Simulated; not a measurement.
AcP (WC-type structure)

The computed numbers are results of r²SCAN, scalar-relativistic (no spin polarisation) in a plane-wave PAW code at 600 eV, 10×10×10 k-mesh, Gaussian smearing of 0.05 eV; PAW files: the program's generated set soft_2.

```yaml
crystal:
  lattice:
    - [4.28382, 0.00000, 0.00000]
    - [-2.14191, 3.70990, 0.00000]
    - [0.00000, 0.00000, 3.92334]
  atoms:
    - { symbol: Ac, position: [0.00000, 0.00000, 0.00000] }
    - { symbol: P, position: [0.66667, 0.33333, 0.50000] }
```

The structure was built from a prototype; whether the compound forms in it isn't claimed.

The run above is the reference. The same cell was run again with other input settings; several of them aren't fit for production, so the rows show the settings' effect and aren't properties of the material.

| keys changed | outcome | ΔE (meV/atom) | P (GPa) | gap on the mesh (eV) | cell moment (μB) | largest force component (eV/Å) | SCF iterations | rough core-seconds | new warnings |
| --- | --- | --- | --- | --- | --- | --- | --- | --- | --- |
| none (reference) | converged | 0.0 | 0.1 | 0.10 | – | 0.000 | – | – | – |
| scf.occupations.method: "gaussian" → "methfessel_paxton"; scf.occupations.width: 0.05 → 0.001; hamiltonian.xc: "r2scan" → "rpbe" | converged | – | 1.0 | 0.04 | – | 0.000 | 7 | 40 | – |
| scf.occupations.method: "gaussian" → "methfessel_paxton"; scf.occupations.width: 0.05 → 0.2 | converged | 0.0 | 0.1 | 0.09 | – | 0.000 | 9 | 70 | – |
| basis.ecutwfc: 600 → "400 eV"; hamiltonian.hubbard: {"sites": [{"species": "Ac", "l": "f", "u_eff": 3.0}], "double_counting": "fll"}; scf.occupations.width: 0.05 → 0.1 | converged | – | 1.7 | 0.01 | – | 0.000 | 7 | 30 | cutoff below recommended |
| hamiltonian.hubbard: {"sites": [{"species": "Ac", "l": "f", "u_eff": 2.0}], "double_counting": "fll"}; scf.mixing.algorithm: "anderson"; scf.mixing.beta: 0.7; scf.mixing.ndim: 8 | converged | – | 1.2 | 0.04 | – | 0.000 | 8 | 60 | – |
| scf.initial_density.chi_scale: 0.3; hamiltonian.dispersion: "d4" | converged | – | -1.3 | 0.10 | – | 0.000 | 9 | 60 | – |
| hamiltonian.hubbard: {"sites": [{"species": "Ac", "l": "f", "u_eff": 2.0}], "double_counting": "fll"}; kpoints.mp_grid.grid: [10, 10, 10] → [12, 12, 12] | converged | – | 1.2 | 0.04 | – | 0.000 | 7 | 80 | – |
| scf.convergence.dr2_threshold: 1e-06; scf.mixing.preconditioner: "ldos" | converged | 0.0 | 0.1 | 0.10 | – | 0.000 | 6 | 50 | force scf threshold loose; stress scf threshold loose |

ΔE is the energy with the smearing extrapolated to zero. It is left out where the change alters the Hamiltonian or the spin treatment. The varied runs start from atomic densities (corrected by the program's trained start where that serves), with the default search for lower states unless a row changes it.

Question: What happens with these changes: hamiltonian.xc: "r2scan" → "pbe"?

Answer: outcome converged, P (GPa) -0.3, gap on the mesh (eV) 0.11, largest force component (eV/Å) 0.000, SCF iterations 7, rough core-seconds 40.

Question: What happens with these changes: basis.ecutwfc: 600 → "250 eV"; scf.mixing.algorithm: "anderson"; scf.mixing.beta: 0.7; crystal.symmetry: {"detect": false}?

Answer: outcome converged, ΔE (meV/atom) 9126.9, P (GPa) -0.8, gap on the mesh (eV) 0.11, largest force component (eV/Å) 0.000, SCF iterations 7, rough core-seconds 70, new warnings cutoff below recommended.

The pair part of a dispersion correction pulls inward (a three-body part mostly pushes out), and in metals and ionic crystals with large ions it often overbinds.

Of the reference: No spin–orbit coupling, a notable omission for heavy elements.

Hardware used for the timed runs behind this: 2 threads of Arm Neoverse N1. The hosts were shared with other jobs. The program was a development build.
